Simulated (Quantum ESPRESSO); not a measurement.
pw.x input (Quantum ESPRESSO 7.5; PBEsol, PseudoDojo standard norm-conserving files, scalar-relativistic):

```
&CONTROL
  calculation = 'scf'
  pseudo_dir = './pseudo'
  outdir = './out'
  tprnfor = .true.
  tstress = .true.
/
&SYSTEM
  ibrav = 0
  nat = 12
  ntyp = 2
  ecutwfc = 84.0
  ecutrho = 336.0
  occupations = 'smearing'
  smearing = 'fd'
  degauss = 0.002
  nbnd = 38
/
&ELECTRONS
  conv_thr = 1.2e-09
/
ATOMIC_SPECIES
O 15.9990 O.upf
Si 28.0850 Si.upf
CELL_PARAMETERS angstrom
 -4.367225000000   4.367225000000   2.501915000000
  4.367225000000  -4.367225000000   2.501915000000
  4.367225000000   4.367225000000  -2.501915000000
ATOMIC_POSITIONS crystal
O   0.244070000000   0.266680000000   0.434790000000
O   0.190720000000   0.755930000000   0.022610000000
O   0.831890000000   0.809280000000   0.565210000000
O   0.733320000000   0.168110000000   0.977390000000
O   0.671610000000   0.963850000000   0.300220000000
O   0.628610000000   0.328390000000   0.292240000000
O   0.663630000000   0.371390000000   0.699780000000
O   0.036150000000   0.336370000000   0.707760000000
Si   0.591300000000   0.443740000000   0.498000000000
Si   0.906700000000   0.408700000000   0.852440000000
Si   0.945740000000   0.093300000000   0.502000000000
Si   0.556260000000   0.054260000000   0.147560000000
K_POINTS automatic
6 6 6 0 0 0
```

End of the output:

```

[...]
     the Fermi energy is     3.0937 ev
!    total energy              =    -298.82638332 Ry
     estimated scf accuracy    <          1.2E-10 Ry
     smearing contrib. (-TS)   =       0.00000000 Ry
     internal energy E=F+TS    =    -298.82638332 Ry
     The total energy is F=E-TS. E is the sum of the following terms:
     one-electron contribution =    -220.01669851 Ry
     hartree contribution      =     139.37055891 Ry
     xc contribution           =     -79.85300027 Ry
     ewald contribution        =    -138.32724345 Ry
     convergence has been achieved in  12 iterations
     Forces acting on atoms (cartesian axes, Ry/au):
     atom    1 type  1   force =    -0.00130070   -0.00275421    0.00089459
     atom    2 type  1   force =     0.00275421   -0.00130070   -0.00089459
     atom    3 type  1   force =     0.00130070    0.00275421    0.00089459
     atom    4 type  1   force =    -0.00275421    0.00130070   -0.00089459
     atom    5 type  1   force =    -0.00295396    0.00075815   -0.00276255
     atom    6 type  1   force =    -0.00075815   -0.00295396    0.00276255
     atom    7 type  1   force =     0.00295396   -0.00075815   -0.00276255
     atom    8 type  1   force =     0.00075815    0.00295396    0.00276255
     atom    9 type  2   force =    -0.00107328    0.00188739   -0.00072309
     atom   10 type  2   force =    -0.00188739   -0.00107328    0.00072309
     atom   11 type  2   force =     0.00107328   -0.00188739   -0.00072309
     atom   12 type  2   force =     0.00188739    0.00107328    0.00072309
     Total force =     0.011357     Total SCF correction =     0.000014
     Computing stress (Cartesian axis) and pressure
          total   stress  (Ry/bohr**3)                   (kbar)     P=       13.28
   0.00008793   0.00000000   0.00000000           12.93        0.00        0.00
  -0.00000000   0.00008793   0.00000000           -0.00       12.93        0.00
  -0.00000000  -0.00000000   0.00009491           -0.00       -0.00       13.96
```
In a gapped system the printed Fermi energy is only some level inside the gap.

Geometry of the Materials Project entry, not relaxed at this level.
